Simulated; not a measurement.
GeS in space group Pnma (No. 62; Ge on 4c, S on 4c), the unnamed program at the PBE level (PAW). The conduction-band minimum lies on the Γ–Z line, 71 % of the way from Γ, with 2 equivalent valleys. Second derivatives d²E/dk² of the lowest band at one valley (eV·Å²), along Cartesian directions:

| direction | d²E/dk² |
|---|---|
| [100] | 11.31 |
| [010] | 43.60 |
| [001] | 51.78 |
| [110] | 27.45 |
| [101] | 31.52 |
| [011] | 47.68 |

Find the principal effective masses, the density-of-states mass and the conductivity mass.

Off-diagonal terms follow from H_xy = H[110] − (H_xx + H_yy)/2, and m*/mₑ = 7.620 eV·Å² over each eigenvalue: 0.15, 0.17, 0.67. One valley's DOS mass (m₁m₂m₃)^(1/3) = 0.26, conductivity mass 3/(Σ 1/mᵢ) = 0.21 mₑ.

What effective density of states Nc follows at 300 K for parabolic valleys?

Nc = 2.509e19 × 2 × (0.26)^(3/2) ≈ 6.7e18 cm⁻³.

Symmetry was held in the PBE relaxation. The volume moved by 57 % from the start of the relaxation. Spin–orbit coupling is left out wherever it is not named.

Potentials: the later of the program's two PAW sets.

Edges and masses are those of Kohn–Sham bands, whose gap is no quasiparticle gap.
